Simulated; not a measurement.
O2 on the (100) surface of GaN, space group P6_3mc (No. 186), its top face closed with H, its bottom face closed with H (top face towards +c; held atoms: 1, 2, 3, 4, 5, 6, 7, 8, 9, 10, 11, 12), one molecule per 33.3 Å². Starting structure (upright, lowest atom O over a top H site; the molecule's atoms stand last):

```
CELL_PARAMETERS angstrom
6.39313 0.00000 0.00000
0.00000 5.20857 0.00000
0.00000 0.00000 28.62187
ATOMIC_POSITIONS crystal
Ga 0.50000 0.00081 0.33065
Ga 0.00000 0.00081 0.33065
N 0.50000 0.62419 0.33065
N 0.00000 0.62419 0.33065
Ga 0.75000 0.50081 0.36289
Ga 0.25000 0.50081 0.36289
N 0.75000 0.12419 0.36289
N 0.25000 0.12419 0.36289
Ga 0.75000 0.00081 0.42737
Ga 0.25000 0.00081 0.42737
N 0.75000 0.62419 0.42737
N 0.25000 0.62419 0.42737
Ga 0.00000 0.50023 0.46026
Ga 0.50000 0.50023 0.46026
N 0.00000 0.12368 0.46018
N 0.50000 0.12368 0.46018
Ga 0.00000 0.99688 0.52386
Ga 0.50000 0.99688 0.52386
N 0.00000 0.62310 0.52448
N 0.50000 0.62310 0.52448
Ga 0.25000 0.51113 0.55947
Ga 0.75000 0.51113 0.55947
N 0.25000 0.12984 0.55518
N 0.75000 0.12984 0.55518
H 0.50000 0.09729 0.27830
H 0.00000 0.09729 0.27830
H 0.50000 0.55727 0.29702
H 0.00000 0.55727 0.29702
H 0.25000 0.60351 0.61169
H 0.75000 0.60351 0.61169
H 0.25000 0.05941 0.58866
H 0.75000 0.05941 0.58866
O 0.75000 0.60351 0.69833
O 0.75000 0.60351 0.74148
```

The calculation used DFT PBE+D3(BJ), scalar-relativistic, plane waves, PAW. Plane waves to 420 eV, a k mesh through Γ of 3×3×1 on the computed 34-atom cell and Gaussian smearing (0.05 eV); collinear spin. A dipole correction removes the field between periodic images along c.

E_ads is per molecule, from the clean relaxed slab and the free relaxed molecule; negative means bound; no zero-point or thermal terms, forces under 0.04 eV/Å, and the free molecule is spin-polarised where open-shell. Heights count from the highest slab atom.

(1) What does it relax to?

Each end is the local minimum that its start leads to.

Results:

(1) E_ads = -0.04 eV; the molecule stays whole. Final structure after 6 steps:

```
CELL_PARAMETERS angstrom
6.39313 0.00000 0.00000
0.00000 5.20857 0.00000
0.00000 0.00000 28.62187
ATOMIC_POSITIONS crystal
Ga 0.50000 0.00081 0.33065
Ga 0.00000 0.00081 0.33065
N 0.50000 0.62419 0.33065
N 0.00000 0.62419 0.33065
Ga 0.75000 0.50081 0.36289
Ga 0.25000 0.50081 0.36289
N 0.75000 0.12419 0.36289
N 0.25000 0.12419 0.36289
Ga 0.75000 0.00081 0.42737
Ga 0.25000 0.00081 0.42737
N 0.75000 0.62419 0.42737
N 0.25000 0.62419 0.42737
Ga 0.00002 0.50031 0.46024
Ga 0.49998 0.50031 0.46024
N 0.00000 0.12370 0.46017
N 0.50000 0.12370 0.46017
Ga 0.00000 0.99691 0.52389
Ga 0.50000 0.99691 0.52389
N 0.00006 0.62306 0.52447
N 0.49994 0.62306 0.52447
Ga 0.25000 0.51104 0.55947
Ga 0.75000 0.51105 0.55942
N 0.25000 0.12988 0.55517
N 0.75000 0.12988 0.55516
H 0.50000 0.09694 0.27831
H 0.00000 0.09694 0.27831
H 0.50000 0.55728 0.29700
H 0.00000 0.55728 0.29700
H 0.25000 0.60344 0.61172
H 0.75000 0.60425 0.61156
H 0.25000 0.05923 0.58864
H 0.75000 0.05920 0.58863
O 0.75000 0.60039 0.71271
O 0.75000 0.60975 0.75527
```

Wall-clock times, where recorded: PBE+D3(BJ) cell relaxation (4 atoms), 4.7 s; PBE+D3(BJ) single point (3 runs, 2 to 34 atoms), 5.8 to 49 s each; PBE+D3(BJ) relaxation (3 runs, 32 to 34 atoms), 19 s to 13 min each. They ran on 8 threads of Intel Xeon 6975P-C (Granite Rapids) or Intel Xeon Platinum 8259CL (Skylake/Cascade Lake). Launch command: `dft run input.yaml --threads 8 --pin off --max-ram 20480MiB --backend cpu --events-out ev --progress --plain --runs-dir out`. Each time covers all that its run computed. The hosts were shared with other jobs. The program was a development build.
